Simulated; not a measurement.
## SiO2 with vanadium replacing Si: Gradients around a point defect

Defect: vanadium replacing Si, cell charge +1, 36 atoms; a supercell of SiO2 (quartz type, P3_121) built from an entry of the Crystallography Open Database (COD), with the ions relaxed around the defect (PBE).

```xyz
36
Lattice="-7.3737 4.2572 5.4091 7.3737 -4.2572 5.4091 2.4579 4.2572 -5.4091" Properties=species:S:1:pos:R:3 pbc="T T T"
V     2.6695    0.0102    1.8085
Si    2.6567    0.0108    7.1984
Si    0.1658    4.2459    1.8186
Si    7.5420   -0.0103    1.7947
Si   -1.2794    2.2336    3.5851
Si    6.0015   -1.9474    3.5797
Si    3.5839    2.1932   -1.7517
Si    3.6093    2.4059    3.6792
Si    1.0698    2.0440   -0.0371
Si    1.1398    1.9732    5.4212
Si   -1.2720    6.1524   -0.0612
Si    6.0622    1.9737    0.0091
O    -0.3279    1.7004    4.7917
O    -0.4095    1.7915   -0.6136
O     4.5430    1.7116   -0.5441
O    -2.8078    6.0608   -0.5661
O     1.1318    3.0883    1.1958
O     1.1008    3.0450    6.6374
O    -3.6968    3.0519    6.5674
O     3.5731   -1.1989    6.6329
O    -0.7599    3.6569    3.0106
O     6.5522   -0.5415    2.9814
O     1.6884   -0.6072    3.0687
O     1.6976   -0.4859    8.4323
O     1.6217    0.5860    0.5748
O     1.7360    0.5710    5.9844
O    -0.7995    4.7685    0.6045
O     6.6320    0.5691    0.5753
O     2.1057    2.5587    4.2294
O     2.0862    2.4801   -1.2198
O     4.5045   -1.7169    4.1802
O    -2.7865    2.4508    4.1697
O     3.6278    1.2731    2.4406
O    -3.7509    5.4310    2.4024
O    -1.3781    1.1956    7.8021
O    -1.3010    1.1329    2.3905
```

Sites (sets of like atoms) are named by element and the number of their first atom in this list.

The defect sits at fractional position (0.1684, 0.4393, 0.2733).

Computed with an electronic-structure code: DFT, r2SCAN, plane waves and PAW, scalar-relativistic, 500 eV cutoff, Γ-centred 3×3×4 k-points, Fermi–Dirac smearing 0.01 eV, cell charge +1.

Conventions: |V_zz| ≥ |V_yy| ≥ |V_xx|, η = (V_xx − V_yy)/V_zz, C_Q = eQV_zz/h.

Moments used: Q(51V) = -52.00 mb; Q(17O) = -25.58 mb. A dash for C_Q marks nuclei without such a moment.

The last gradient column comes from a run on the pure host: its own cell of 9 atoms at the same lattice, r2SCAN, 6×6×5 k-points, ions relaxed with PBE. Small differences can come from the two k-meshes. The host run has forces up to 0.3 eV/Å, so its positions are off equilibrium and its gradients hang on them. Its pressure is -3 GPa.

(1) What gradients do the nuclei at and around the defect feel?

Answers

(1) The run is not spin-polarised.

```tsv
site	atoms alike	distance (Å)	V_zz (10²¹ V/m²)	η	C_Q (MHz)	V_zz (η) in the pure host
V	1	0.00	-0.35	0.49	0.441	Si 0.60 (0.56)
O33	1	1.71	5.67	0.07	-3.51	9.21 (0.25)
O19	1	1.71	5.63	0.08	-3.48	9.21 (0.25)
O23	2	1.71	5.67	0.25	-3.50	9.21 (0.25)
Si11	1	3.17	3.05	0.30	–	0.60 (0.56)
Si9	1	3.18	2.69	0.17	–	0.60 (0.56)
Si7	1	3.18	2.46	0.33	–	0.60 (0.56)
Si8	1	3.18	2.86	0.62	–	0.60 (0.56)
O15	1	3.46	9.00	0.37	-5.57	9.21 (0.25)
Si3	1	4.91	1.04	0.39	–	0.60 (0.56)
O21	1	5.15	9.06	0.28	-5.61	9.21 (0.25)
```

The nearest sites are listed, then the nearest (where missing) and the farthest of each element: 11 of 35 sites, with |V_zz| up to 9.25 on the others.

Against the pure host, among the host's own atoms, the gradient tensor moves most on O19 at 1.71 Å, by 3.58 along its most changed direction (V_zz from 9.21 to 5.63); on O21, the farthest listed (5.15 Å), it moves by 0.32. On Si11, Si9, Si7 and Si8 the largest value lies along another axis than in the host, so the two V_zz can't be compared directly.

The impurity has 4 O at 1.71–1.72 Å.

The defect repeats with the cell of 36 atoms, so it feels its images. Si3 and O21 lie about as near to a second image as to the first, so V_zz and η there (zeros too) aren't those beside a lone defect. The shape of the repeated cell lowers the symmetry of the defect's site from 2 to 1, so η and the spread among like neighbours partly reflect the cell. A uniform background compensates the cell's charge. At these positions the forces reach 0.3 eV/Å with r2SCAN.

Of two timed runs behind this (inputs of 9 to 36 atoms), the shorter took 56 s of wall time and the longer 10 min, on one thread of Arm Neoverse N1 or Arm Neoverse V1. Launch command: `dft run input.yaml --threads 1 --pin off --max-ram 3072MiB --backend cpu --events-out ev --progress --plain --runs-dir out`. The machines were shared, and the program was a development build.
